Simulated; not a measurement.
Here is the system:

GaIr3N:
```cif
data_GaIr3N
_chemical_formula_sum 'Ga1 Ir3 N1'
_space_group_name_H-M_alt 'Pm-3m'
_space_group_IT_number 221
_space_group_name_Hall '-P 4 2 3'
_cell_length_a 4.04628
_cell_length_b 4.04628
_cell_length_c 4.04628
_cell_angle_alpha 90.000
_cell_angle_beta 90.000
_cell_angle_gamma 90.000
loop_
_atom_site_label
_atom_site_type_symbol
_atom_site_symmetry_multiplicity
_atom_site_Wyckoff_symbol
_atom_site_fract_x
_atom_site_fract_y
_atom_site_fract_z
_atom_site_occupancy
Ga1 Ga 1 a 0.00000 0.00000 0.00000 1
Ir1 Ir 3 c 0.00000 0.50000 0.50000 1
N1 N 1 b 0.50000 0.50000 0.50000 1
```

This is the PBEsol-relaxed structure.

### Question
All from PBEsol in a plane-wave PAW code, unless another level is named. Give the electronic character.

### Answer
metallic (no gap).

### Question
And the formation energy from the elements (no fitted shifts)?

### Answer
0.54 eV/atom.

### Question
Next, the density of states at the Fermi level?

### Answer
0.95 states/eV per atom (mean over ±0.08 eV).

### Question
Give the gap with spin–orbit coupling.

### Answer
none (metallic).

The start of the workflow was typed in or built on a structure type; neither database checked (COD, Materials Project) lists it. Whether it is the stable phase at ambient conditions was not checked. Symmetry was held in the PBEsol relaxation. At this level the phase is dynamically unstable (imaginary phonons). The workflow began spin-polarised and lost its moments. The volume moved by 17 % from the start of the relaxation. Its formation energy is positive at this level, so the cell may be metastable or incomplete. The references are the lowest solids computed at this level, not always the standard phases (solids in place of the gases). Scalar-relativistic: spin–orbit coupling is off unless named, which matters more the heavier the elements.

Potentials: the earlier of the program's two PAW sets. The files were generated under PBE; for other functionals the program regenerates the frozen cores, and for LDA and PBEsol the local potential too.
